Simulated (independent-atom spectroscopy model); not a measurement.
## X-ray optical constants of BaCaLaSbO₆

Material: BaCaLaSbO₆, density 5.661 g/cm³ (from a DFT-relaxed cell). With n = 1 − δ + iβ, δ and β are computed by summing Henke factors over the formula unit; they are rough near edges. The attenuation length counts photoabsorption alone, and no critical angle is given where β exceeds 0.3 δ.

Input settings:

```yaml
task: "optics"
elements: ["Ba", "Ca", "La", "Sb", "O"]
counts: [1, 1, 1, 1, 6]
density: 5.661   # g/cm^3
photon_energy: [1470.0, 1486.7, 2250.0, 5414.7, 6403.8, 8047.8, 9251.7, 10200.0, 11000.0, 12398.4]   # eV
```

```
hν (eV)          δ          β  attenuation length (μm)  critical angle (°)
   1470  4.161e-04  1.435e-04                    0.468                   –
 1486.7  4.083e-04  1.386e-04                    0.479                   –
   2250  1.885e-04  3.509e-05                     1.25                1.11
 5414.7  3.064e-05  4.253e-06                     4.28               0.449
 6403.8  2.366e-05  3.996e-06                     3.86               0.394
 8047.8  1.565e-05  1.765e-06                     6.95               0.321
 9251.7  1.194e-05  1.061e-06                     10.1               0.280
  10200  9.843e-06  7.405e-07                     13.1               0.254
  11000  8.469e-06  5.597e-07                     16.0               0.236
12398.4  6.663e-06  3.584e-07                     22.2               0.209
```

The total electron density is 1.48 per Å³.
